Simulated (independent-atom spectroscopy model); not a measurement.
Simulated ion backscattering from a thin film (Rutherford cross sections with L'Ecuyer screening, mean atomic weights, no energy loss or resonances); ideal resolution, and atoms about as light as the ion give no peak. Conditions: 2 MeV ⁴He ions, scattering angle 170°.

Q: Which composition gives this spectrum?

```
energy (keV)  relative intensity
        1607                50.1
        1714                99.2
        1808               100.0
```

In this model the signal per atom, relative to the largest, is 0.251 for the peak at 1607, 0.496 for the peak at 1714, 1.00 for the peak at 1808.

A. GdGeRh
B. GdGe₄Rh₆
C. Gd₂Ge₃Rh₂
D. GdGe₂Rh₂

A: D. Assignments: 1607 Ge, 1714 Rh, 1808 Gd. Intensity over signal per atom gives Ge 50.1/0.251 ≈ 200, Rh 99.2/0.496 ≈ 200, Gd 100.0/1.00 ≈ 100, in the ratio 2 : 2 : 1.
